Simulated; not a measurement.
**CaZn: course of a relaxation**

Theory: DFT PBE, scalar-relativistic, plane waves, PAW. Settings: 420 eV cutoff, 12×12×12 k-mesh, Gaussian smearing of 0.10 eV, no spin polarisation.

What was changed: uniaxial strain along c, with a, b and atoms relaxed: -4.0 %.

Input:

```yaml
crystal:
  lattice:
    - [3.7194341735, 0.0, 0.0]
    - [0.0, 3.7194341735, 0.0]
    - [0.0, 0.0, 3.5353037689]
  atoms:
    - { symbol: Ca, position: [0.0, 0.0, 0.0] }
    - { symbol: Zn, position: [0.5, 0.5, 0.5] }
basis:
  ecutwfc: 420
kpoints:
  mp_grid: { grid: [12, 12, 12] }
hamiltonian:
  xc: pbe
scf:
  occupations: { method: gaussian, width: 0.1 }
output:
  forces: true
  stress: true
  eigenvalues: true
relax:
  adjacent_minimum: "off"
  f_tol: 0.008
  max_steps: 40
  cell: { stress_tol: 0.05, fix: [c, angles] }
```

F is the free energy. Steps run on the plane waves of an earlier cell, but the last one, and at times one on the way, on a freshly chosen basis, so a repeated geometry can differ a little in energy. The held parts of the cell keep their stress, so P needn't end at zero.

Steps:

| step | F − F(1) (eV) | largest force component (eV/Å) | V (Å³/atom) | P (GPa) |
| --- | --- | --- | --- | --- |
| 1 | 0.0000 | 0.000 | 24.454 | 0.75 |
| 2 | -0.0001 | 0.000 | 24.550 | 0.61 |
| 3 | -0.0001 | 0.000 | 24.586 | 0.56 |
| 4 | -0.0002 | 0.000 | 24.586 | 0.56 |

Relaxed structure:

```cif
data_structure
_symmetry_space_group_name_H-M 'P 1'
_symmetry_Int_Tables_number 1
_cell_length_a 3.7294
_cell_length_b 3.7294
_cell_length_c 3.5353
_cell_angle_alpha 90.000
_cell_angle_beta 90.000
_cell_angle_gamma 90.000
_cell_volume 49.17
loop_
_atom_site_label
_atom_site_type_symbol
_atom_site_fract_x
_atom_site_fract_y
_atom_site_fract_z
_atom_site_occupancy
Ca1 Ca 0.00000 0.00000 0.00000 1
Zn1 Zn 0.50000 0.50000 0.50000 1
```

Symmetry: P4/mmm, No. 123, tetragonal system. Conventional cell: a = 3.729 Å, b = 3.729 Å, c = 3.535 Å, α = 90.00°, β = 90.00°, γ = 90.00°. Ca (site symmetry 4/mmm) is surrounded by 8 Zn at 3.17 Å and 2 Ca at 3.54 Å. Zn (site symmetry 4/mmm) is surrounded by 8 Ca at 3.17 Å and 2 Zn at 3.54 Å.

The run converged. The run took of the order of 30 core-seconds.